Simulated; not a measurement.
Ti₃C₂S₂:
```
CELL_PARAMETERS angstrom
      3.14693     0.00000     0.00000
     -1.57347     2.72532     0.00000
      0.00000     0.00000    42.00000
ATOMIC_POSITIONS crystal
  S  0.00000 0.00000 0.40490
  Ti 0.33333 0.66667 0.44177
  C  0.66667 0.33333 0.47031
  Ti 0.00000 0.00000 0.50000
  C  0.33333 0.66667 0.52969
  Ti 0.66667 0.33333 0.55823
  S  0.00000 0.00000 0.59510
```
The layer is periodic in x and y and isolated along z.

Relaxed with r²SCAN+D4.

**Question.** All from DFT-r²SCAN+D4 with PAW potentials, unless another level is named. Give the electronic character.

**Answer.** metallic.

**Question.** And the work function?

**Answer.** 6.43 eV.

Space group P-3m1 (M3X2T2 MXene-type). The layer was typed in or built on a layer type; whether it exists free-standing was not checked. The r²SCAN+D4 relaxation kept the symmetry of its start; whether a distortion lowers the energy is not shown. No spin polarisation was allowed.

Potentials: the later of the program's two PAW sets.
